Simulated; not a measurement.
## Layers for a solidly mounted resonator

An acoustic mirror alternates quarter-wave layers of high and low impedance; the larger the ratio, the fewer layers.

bcc W serves as the reference. Each row is paired with the reference. Frequency 5 GHz, 4 pairs, polycrystalline averages.

**Data**

Where the numbers come from: density: PBE, relaxed cell; longitudinal speed: PBE, elastic tensor, Hill average.

Model: Z = ρ v_l; layer = v_l/4f; ratio = larger Z over smaller Z; isolation ≈ 20 × 4 × log₁₀(ratio), up to a constant set by the substrate.

| crystal | density (g/cm³) | v_l (km/s) | impedance (MRayl) | quarter wave (nm) | impedance ratio | isolation (dB) |
|---|---|---|---|---|---|---|
| PbF2 (fluorite) | 7.54 | 3.58 | 26.99 | 179 | 3.603 | 45 |
| CaF2 (fluorite) | 3.10 | 6.43 | 19.93 | 322 | 4.880 | 55 |
| bcc W, reference | 18.92 | 5.14 | 97.25 | 257 | 1.000 | 0 |
| TiSi2 (Fddd) | 4.06 | 8.50 | 34.51 | 425 | 2.818 | 36 |
| BaF2 (fluorite) | 4.78 | 4.24 | 20.27 | 212 | 4.798 | 54 |
| SrF2 (fluorite) | 4.15 | 5.07 | 21.04 | 254 | 4.622 | 53 |

Runs started from generated or typed cells of the structure named: PbF2; CaF2; bcc W. Over 15 meV/atom above the lowest phase of their formula at hand: TiSi2 (24 meV/atom, r²SCAN). Spin–orbit coupling is left out unless named.

**Worked example**

For SrF2, step by step:

- Z = 4.15 × 5.07 = 21.04 MRayl
- quarter wave: 5.07 km/s/(4 × 5 GHz) = 254 nm
- impedance ratio: larger of 21.04/97.25 and its inverse = 4.622
- isolation: 20 × 4 × log₁₀(4.622) = 53 dB

**Result**

In order of impedance ratio, highest first: CaF2 (4.880 ± 0.31) ≈ BaF2 (4.798 ± 0.31) ≈ SrF2 (4.622 ± 0.30), PbF2 (3.603 ± 0.23), TiSi2 (2.818 ± 0.18). The ± follows from allowances picked for this note (density 4 %, longitudinal speed 5 %), carried to first order and added in quadrature, each row's own inputs moving alone; ≈ joins neighbours closer than their two ± added in quadrature.

**Caveats**

Sputtered films are textured or amorphous and softer than these crystals; shear waves need a mirror of their own. Where several phases of a formula are at hand, those over 0.1 eV/atom above the lowest were not drawn (by r²SCAN where it compared them, else by the largest value; a layered or molecular lowest phase counts only with a dispersion term); other phases could lie lower still. Rows are a sample by related chemistry or structure, familiar materials first, kept where one row at least reaches a ratio of 2.5. Limits of the draw: impedance over 8 MRayl; for moduli and speeds, an anisotropy index under 2.5, no layered crystals; no unfamiliar magnets, and cubic perovskites only if shown or known to be stable. As a rule kept out of such tables: 4f compounds, open-shell compounds run without a Hubbard term, cells found unstable in the tests at hand, cells close to a higher symmetry, and runs set to a pressure or over 12 % in volume from the crystal's fullest run.
